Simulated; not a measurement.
A starting guess for InGaSbAs:

```xyz
8
Lattice="4.2971 0.0000 0.0000 0.0000 4.2971 0.0000 0.0000 0.0000 12.1540" Properties=species:S:1:pos:R:3 pbc="T T T"
In     0.0000     0.0000     0.0000
As     2.1485     0.0000     1.5102
In     2.1485     2.1485     3.0205
As     0.0000     2.1485     4.5307
Ga     0.0000     0.0000     6.0499
Sb     2.1485     0.0000     7.5782
Ga     2.1485     2.1485     9.1065
Sb     0.0000     2.1485    10.6348
```

What pressure and largest force component does PBEsol (plane waves, PAW) find here?

1.3 GPa and 1.43 eV/Å.

Cell and atoms are relaxed under the start's symmetry. What changes?

The volume grows by 1.2 % and the energy changes by -35 meV/atom; space group Pmm2. Structure at the end of this first relaxation, on a coarse k-mesh:
```xyz
8
Lattice="4.3261 0.0000 0.0000 0.0000 4.3050 0.0000 0.0000 0.0000 12.1993" Properties=species:S:1:pos:R:3 pbc="T T T"
In     0.0000     0.0000     0.1058
As     2.1631     0.0000     1.6145
In     2.1631     2.1525     3.1420
As     0.0000     2.1525     4.6641
Ga     0.0000     0.0000     5.9827
Sb     2.1631     0.0000     7.5019
Ga     2.1631     2.1525     9.0348
Sb     0.0000     2.1525    10.5431
```

The start of the workflow was typed in or built on a structure type; neither database checked (COD, Materials Project) lists it. Whether it is the stable phase at ambient conditions was not checked. Symmetry was held in the PBEsol relaxation; whether a distortion lowers the energy is not shown. Scalar-relativistic: spin–orbit coupling is off unless named, which matters more the heavier the elements.

Potentials: the earlier of the program's two PAW sets. The files were generated under PBE; for other functionals the program regenerates the frozen cores, and for LDA and PBEsol the local potential too.
